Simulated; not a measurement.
Re₂B in space group P4/nmm (No. 129; Re on 2a, Re on 2c, B on 2c) at seven volumes, PBEsol (plane waves, PAW), shape and atoms relaxed at each. One row is withheld.

| V (Å³/atom) | P (GPa) |
|---|---|
| 11.065 | 39.41 |
| 11.430 | ? |
| 11.795 | 11.07 |
| 12.159 | 0.00 |
| 12.524 | -9.40 |
| 12.889 | -17.37 |
| 13.254 | -24.06 |

Q: Fit the shown pressures and predict the withheld one.

A: P = (3/2)B₀(x^(7/2) − x^(5/2))[1 + (3/4)(B′ − 4)(x − 1)] with x = (V₀/V)^(2/3). Least squares on the six rows gives V₀ = 12.159 Å³/atom, B₀ = 339 GPa, B′ = 4.46. At V = 11.430, x = 1.0421 and P = 24.06 GPa. The run itself gave 24.09 GPa.

A made-up cell: these elements were put on the sites of a structure type; neither database checked (COD, Materials Project) lists it. Whether it is the stable phase at ambient conditions was not checked. Symmetry was held in the PBEsol relaxation; of distortions, only those at the zone centre were tested. No spin polarisation was allowed. Scalar-relativistic: spin–orbit coupling is off unless named, which matters more the heavier the elements.

Potentials: the earlier of the program's two PAW sets. The files were generated under PBE; for other functionals the program regenerates the frozen cores, and for LDA and PBEsol the local potential too.
